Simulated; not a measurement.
Property card for ZrO2

ZrO₂:
```
CELL_PARAMETERS angstrom
      5.07130     0.00000     0.00000
      0.00000    10.04427     0.00000
      0.00000     0.00000     5.24856
ATOMIC_POSITIONS crystal
  Zr 0.75255 0.38467 0.96506
  Zr 0.24745 0.61533 0.03494
  Zr 0.74745 0.61533 0.46506
  Zr 0.25255 0.38467 0.53494
  Zr 0.25255 0.11533 0.03494
  Zr 0.74745 0.88467 0.96506
  Zr 0.24745 0.88467 0.53494
  Zr 0.75255 0.11533 0.46506
  O  0.62793 0.29013 0.62496
  O  0.37207 0.70987 0.37504
  O  0.87207 0.70987 0.12496
  O  0.12793 0.29013 0.87504
  O  0.12793 0.20987 0.37504
  O  0.87207 0.79013 0.62496
  O  0.37207 0.79013 0.87504
  O  0.62793 0.20987 0.12496
  O  0.99770 0.47743 0.26122
  O  0.00230 0.52257 0.73878
  O  0.50230 0.52257 0.76122
  O  0.49770 0.47743 0.23878
  O  0.49770 0.02257 0.73878
  O  0.50230 0.97743 0.26122
  O  0.00230 0.97743 0.23878
  O  0.99770 0.02257 0.76122
```

Space group Pbca (No. 61); conventional cell a = 5.0713 Å, b = 10.0443 Å, c = 5.2486 Å, α = 90.00°, β = 90.00°, γ = 90.00°.

Method: the unnamed program at the PBEsol level (PAW). The cell and atoms are relaxed at this level. Other levels are named where they apply.

Cell and energy:

| Quantity | Result |
|---|---|
| Volume per atom | 11.14 Å³ |
| Density | 6.12 g/cm³ |
| Formation energy from the elements (no fitted shifts) | -3.46 eV/atom |

Electronic structure:

| Quantity | Value |
|---|---|
| Band gap | 3.74 eV (indirect) |
| Valence-band maximum | on the Γ–Z line, 18 % of the way from Γ (k = 0.000, 0.000, -0.089 in fractions of the reciprocal vectors) |
| Conduction-band minimum | off the standard path, at k = (0.380, 0.000, -0.151) in fractions of the reciprocal vectors |
| Smallest direct gap on the standard path | 3.88 eV |
| Electron effective mass | 0.88, 1.1, 7.0 mₑ (principal values) |
| Hole effective mass | 1.1, 3.0, 3.2 mₑ (principal values) |
| HSE06 gap on the PBEsol cell | 5.43 eV |

Mechanics:

| Item | Value |
|---|---|
| Bulk modulus (Birch–Murnaghan fit) | 211 GPa |
| Pressure derivative B′ | 2.8 |
| Elastic constants (relaxed ions, GPa) | C11 = 357, C22 = 351, C33 = 422, C12 = 129, C13 = 134, C23 = 169, C44 = 125, C55 = 96.7, C66 = 89.0 |
| Mechanical stability | stable (all eigenvalues of C positive) |
| Hill bulk and shear moduli | 220 and 108 GPa |
| Young's modulus | 277 GPa |
| Poisson's ratio | 0.29 |
| Debye temperature from the elastic constants | 623 K |

Phonons:

| Quantity | Value |
|---|---|
| Highest zone-centre frequency (without LO–TO term) | 772 cm^-1 |
| Zone-centre stability | no imaginary mode at Γ |

The first step of the workflow began from a Materials Project structure, measured or hypothetical; the Crystallography Open Database copy checked does not list it. It is not the phase usual at ambient conditions (space group No. 14). The PBEsol relaxation kept the symmetry of its start. No spin polarisation was allowed. The references are the lowest solids computed at this level, not always the standard phases (solids in place of the gases). Scalar-relativistic: spin–orbit coupling is off unless named, which matters more the heavier the elements.

Potentials: the earlier of the program's two PAW sets. The files were generated under PBE; for other functionals the program regenerates the frozen cores, and for LDA and PBEsol the local potential too.
